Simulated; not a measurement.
One crystal and one scan (energy against volume) at two levels, PBE (plane waves to 420 eV, PAW, scalar-relativistic) and PBEsol (plane waves to 420 eV, PAW, scalar-relativistic), each from its own relaxed cell and on its own mesh. The cell shown is that of PBE.

NbP (NbAs type, space group I4_1md)

```yaml
crystal:
  lattice:
    - [-1.67354, 1.67354, 5.71338]
    - [1.67354, -1.67354, 5.71338]
    - [1.67354, 1.67354, -5.71338]
  atoms:
    - { symbol: Nb, position: [0.99928, 0.99928, 0.00000] }
    - { symbol: Nb, position: [0.74928, 0.24928, 0.50000] }
    - { symbol: P, position: [0.41672, 0.41672, 0.00000] }
    - { symbol: P, position: [0.16672, 0.66672, 0.50000] }
```

E(V) scan at fixed shape, V₀ the volume above. The atoms relax within the cell's symmetry.

E stands for the smeared free energy. NbP is run without spin polarisation. NbP was placed on the NbAs prototype, the structure in which it is known to crystallise. NbP was relaxed with its symmetry unable to fall. With the shape held, the modulus is that of even scaling; a crystal free to change shape is softer. Percentages come from the unrounded values.

Results of PBE:

Lattice constant a (Å): 3.347
Lattice constant c (Å): 11.43
Relaxed volume (Å³/atom): 16.00
Bulk modulus at fixed cell shape B₀ (third-order Birch-Murnaghan fit) (GPa): 189.6

### Question
Estimate the PBEsol values.

### Answer
```tsv
quantity	PBEsol	PBE − PBEsol
Lattice constant a (Å)	3.320	+0.027 (+0.8 %)
Lattice constant c (Å)	11.29	+0.14 (+1.2 %)
Relaxed volume (Å³/atom)	15.56	+0.44 (+2.9 %)
Bulk modulus at fixed cell shape B₀ (third-order Birch-Murnaghan fit) (GPa)	204.8	-15.2 (-7.5 %)
```

PBE gives the higher value for: lattice constant a; lattice constant c; relaxed volume. PBE gives the lower value for: bulk modulus at fixed cell shape B₀. (PBE) At this level the bands of NbP touch or barely overlap. (PBEsol) At this level the bands of NbP touch or barely overlap.

(A scan under strain: stresses follow from slopes of the energy per volume, elastic moduli from its curvatures.)
